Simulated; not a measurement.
An input:

Input:
```yaml
crystal:
  lattice:
    - [2.8187695469, 0.0, 0.0]
    - [0.0, 2.8187695469, 0.0]
    - [0.0, 0.0, 5.7300727551]
  atoms:
    - { symbol: Ga, position: [0.5, 0.5, 0.2827520607] }
    - { symbol: Ga, position: [0.5, 0.5, 0.7172479393] }
    - { symbol: Cu, position: [0.0, 0.0, 0.0] }
kpoints:
  mp_grid: { grid: [14, 14, 7] }
hamiltonian:
  xc: r2scan
  pseudopotentials: { paw: { folder: ./paw }, kind: paw }
scf:
  occupations: { method: gaussian, width: 0.1 }
relax:
  f_tol: 0.01
  max_steps: 60
  cell: { stress_tol: 0.015 }
output: { eigenvalues: true }
```

Q: How many symmetry operations and irreducible k-points will the run report?

A: 16 operations, 144 of 1372 k-points.

Q: With a cutoff of 500 eV, how many plane waves at Γ?

A: 1181.

It took roughly 110 core-seconds on shared server cores.

Space group P4/mmm. The first step of the workflow began from a Materials Project structure, measured or hypothetical; the Crystallography Open Database files this formula in space group No. 123, but the cells were not matched. Its standing as an ambient phase is unchecked. Symmetry was held in the r²SCAN relaxation; its stability against distortions is not shown here. The run is not spin-polarised.

Potentials: the earlier of the program's two PAW sets. The files were generated under PBE; for other functionals the program regenerates the frozen cores, and for LDA and PBEsol the local potential too.

The program is a plane-wave DFT code.
